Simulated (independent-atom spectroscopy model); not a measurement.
Line intensities are computed for a thin foil, without absorption or detector efficiency. Only a fixed set of main lines is modelled (Kα, Kβ; from Sc Lℓ, Lη, Lα, Lβ1-4,6,15, Lγ1-3; from Gd Mα and Mβ, which are rough), and Siegbahn partners within 80 eV are merged at their weighted mean. Lines under 0.5 % are left out. Conditions: 200 keV beam, spectrum up to 20 keV.

**Question.** Every element of the compound shows at least one peak. Which elements are present, and in what ratio?

| energy (keV) | relative intensity |
| --- | --- |
| 1.293 | 4.3 |
| 1.339 | 1.6 |
| 1.481 | 100.0 |
| 1.523 | 0.50 |
| 1.526 | 43.0 |
| 1.598 | 5.8 |
| 3.045 | 0.89 |
| 3.443 | 23.7 |
| 3.663 | 10.0 |
| 3.734 | 4.2 |
| 3.905 | 2.8 |
| 4.132 | 1.2 |
| 4.376 | 0.82 |
| 11.908 | 70.2 |
| 13.290 | 10.7 |
| 13.469 | 0.81 |

In this model the signal per atom, relative to the largest, is 1.00 for the peak at 1.481, 0.946 for the peak at 3.443.

**Answer.** SnBr₄. Assignments: 1.293 Br Lℓ, 1.339 Br Lη, 1.481 Br Lα1,2, 1.523 Br Lβ6, 1.526 Br Lβ1, 1.598 Br Lβ3,4, 3.045 Sn Lℓ, 3.443 Sn Lα1,2, 3.663 Sn Lβ1, 3.734 Sn Lβ3,4, 3.905 Sn Lβ2,15, 4.132 Sn Lγ1, 4.376 Sn Lγ2,3, 11.908 Br Kα1,2, 13.290 Br Kβ1,3, 13.469 Br Kβ2. Intensity over signal per atom gives Br 100.0/1.00 ≈ 100, Sn 23.7/0.946 ≈ 25, in the ratio 4 : 1.
